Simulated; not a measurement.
Calculated with an electronic-structure code: LaAs, settings compared

The command:

```bash
dft run input.yaml --threads 1 --pin off --max-ram 2560MiB --backend cpu --events-out ev --progress --plain --runs-dir out
```

input.yaml:

```yaml
crystal:
  lattice:
    - [0.0, 3.034337, 3.034337]
    - [3.034337, 0.0, 3.034337]
    - [3.034337, 3.034337, 0.0]
  atoms:
    - { symbol: La, position: [0.0, 0.0, 0.0] }
    - { symbol: As, position: [0.5, 0.5, 0.5] }
  symmetry: { tolerance: 0.0003 }
kpoints:
  mp_grid: { grid: [5, 5, 5], shift: [0, 0, 0] }
magnetization:
  spin_polarized: false
scf:
  occupations: { method: gaussian, width: 0.251 }
hamiltonian:
  pseudopotentials: { kind: paw }
  xc: r2scan
basis:
  ecutwfc: 500
output:
  forces: true
  stress: true
  eigenvalues: true
relax:
  max_steps: 40
  cell: {}
```

Origin of the cell: a known structure type with other elements, at an estimated volume, so it need not be a known compound.

Output of this run (shortened):

```
SCF iter   1: F=—  HF=-11132.837417 eV  Δρ=9.57e-3  dr2=1.11e-1  dr2_τ=7.80e-3
SCF iter   2: F=—  HF=-11132.869296 eV  Δρ=5.23e-3  dr2=3.35e-2  dr2_τ=4.88e-4
SCF iter   3: F=—  HF=-11132.861121 eV  Δρ=1.45e-3  dr2=2.14e-3  dr2_τ=5.01e-5
SCF iter   4: F=—  HF=-11132.860772 eV  Δρ=6.27e-4  dr2=1.17e-4  dr2_τ=6.71e-6
SCF iter   5: F=—  HF=-11132.860852 eV  Δρ=1.82e-4  dr2=2.64e-5  dr2_τ=2.61e-7
SCF iter   6: F=—  HF=-11132.860859 eV  Δρ=3.34e-5  dr2=8.54e-7  dr2_τ=1.46e-8
SCF iter   7: F=-11132.860860 eV  HF=-11132.860860 eV  Δρ=7.78e-6  dr2=4.74e-8  dr2_τ=5.33e-10
relax step   1: F+E_penalty+E_count = -11132.860860 eV  Δ(F+E_penalty+E_count) = +0.000e0 eV  max|allowed force component| = 0.0 eV/Å  Δτ_max = 0.0000 Å  P = +5.222 GPa  Ω = 55.876 Å³  (7 SCF […]
relax step   2: F+E_penalty+E_count = -11132.846124 eV  Δ(F+E_penalty+E_count) = +1.474e-2 eV  max|allowed force component| = 0.0 eV/Å  Δτ_max = 0.0000 Å  P = -4.560 GPa  Ω = 64.474 Å³  energ […]
relax step   3: F+E_penalty+E_count = -11132.919016 eV  Δ(F+E_penalty+E_count) = -5.816e-2 eV  max|allowed force component| = 0.0 eV/Å  Δτ_max = 0.0000 Å  P = -0.305 GPa  Ω = 59.965 Å³  energ […]
relax step   4: F+E_penalty+E_count = -11132.919305 eV  Δ(F+E_penalty+E_count) = -2.890e-4 eV  max|allowed force component| = 0.0 eV/Å  Δτ_max = 0.0000 Å  P = -0.019 GPa  Ω = 59.716 Å³  energ […]
relax step   5: F+E_penalty+E_count = -11132.919891 eV  Δ(F+E_penalty+E_count) = -5.860e-4 eV  max|allowed force component| = 0.0 eV/Å  Δτ_max = 0.0000 Å  P = -0.018 GPa  Ω = 59.716 Å³  stress off target by 1.79e-2 GPa […]
SCF 5 converged in 7 iterations: F = -11132.919891 eV  dr2 = 1.35e-12
basis re-selected at this cell: Δ(F+E_penalty+E_count) = -5.860e-4 eV, ΔP = +0.001 GPa vs the last step (what re-selecting the basis moved, of the pressure what is left beyond the Pulay corre […]
SCF converged after 7 iterations
Free energy (F): -11132.919891 eV
Harris-Foulkes:  -11132.919891 eV  (|F-HF|=3.64e-12)
Internal energy: -11132.910002 eV  (E = F + TS)
E sigma→0 (E₀):  -11132.914947 eV
Entropy (-TS):   -0.009889 eV (-4.945 meV/atom)
Fermi energy:    9.712799 eV
--- Per-component energies (eV) ---
  E_band       = -289.185374
  E_kinetic    = 294.641766
  E_local      = -2267.088918  (includes V_loc(G=0)·N_el)
  E_nonlocal   = -576.005329
  E_hartree    = 1167.658451
  E_xc         = -207.039064
  E_vxc        = -245.125051  (∫ρ·V_xc dr)
  E_paw        = -7285.592580  (= ΣΔE_a)
  E_vpaw       = 156.778531  (= ΣTr[D̂ρ^β])
  E_aug_tail   = -0.000006  (compensation charges beyond the density's cutoff)
  E_vtau       = 12.296755  (kinetic-family band-sum trace: ∫τ·v_τ [+ j·A + Jᵃ·Aᵃ] dr)
  E_ewald      = -2258.095425
  E_core_change = -1.388895  (= ΣΔE_core)
  E_smearing   = -0.009889  (= −TS)
  Σ components = -11132.919891   (vs F -11132.919891, Δ=0.00e0)
--- Forces (eV/Å), atoms counted from 1 ---
  atom   1  La    -0.000000    -0.000000     0.000000
  atom   2  As     0.000000    -0.000000     0.000000
  max |Σ_I F_I| component: 0.0 eV/Å
--- Stress (GPa, compression-positive) ---
       -0.017943      -0.000000      -0.000000
       -0.000000      -0.017943      -0.000000
       -0.000000      -0.000000      -0.017943
  P = ⅓ Tr σ = -0.0179 GPa (-0.179 kbar)
--- Relaxed structure (4 steps of the walk, 3 accepted, 1 SCFs on fresh bases) ---
  F+E_penalty+E_count = -11132.919891 eV   max|allowed force component| = 0.0 eV/Å   (the final SCF, on the basis selected at the relaxed cell)
  cell:  # Å, volume = 59.7159 Å³
    - [0.0, 3.102320, 3.102320]
    - [3.102320, 0.0, 3.102320]
    - [3.102320, 3.102320, 0.0]
  atoms:
    - { symbol: La, position: [0.0, 0.0, 0.0] }
    - { symbol: As, position: [0.5, 0.5, 0.5] }
```

The same input was run again with these changes:

1. `scf.initial_density.chi_scale` default → 0.0
2. `scf.eigensolver.kind` default → davidson
3. `scf.initial_density.chi_scale` default → 0.3; `basis.xc_grid` default → 2
4. `kpoints.mp_grid.grid` [5, 5, 5] → [8, 8, 8]

| run | end | SCF iterations | volume (Å³/atom) | max force component (eV/Å) | moment (μB) | ΔE(σ→0) (meV/atom) |
| --- | --- | --- | --- | --- | --- | --- |
| base | converged | 34 | 29.86 | 0.000 | – | 0 |
| 1 | converged | 35 | 29.86 | 0.000 | – | 0.00 |
| 2 | converged | 42 | 29.86 | 0.000 | – | 0.00 |
| 3 | converged | 38 | 29.86 | 0.000 | – | 0.00 |
| 4 | converged | 34 | 29.81 | 0.000 | – | -8.34 |

Energies are compared only where functional, datasets, charge and starting cell are the same.

Caveats of the base run: no spin-orbit coupling, though heavy elements are present; the k mesh is coarse if the cell is a metal; the relaxation held the start's symmetry, so the end may be a saddle point; wide smearing.

Time of the base run: 7.2 s on 1 thread of Intel(R) Xeon(R) 6975P-C (Granite Rapids) (shared host), peak memory 0.53 GiB, from the program's own first density.
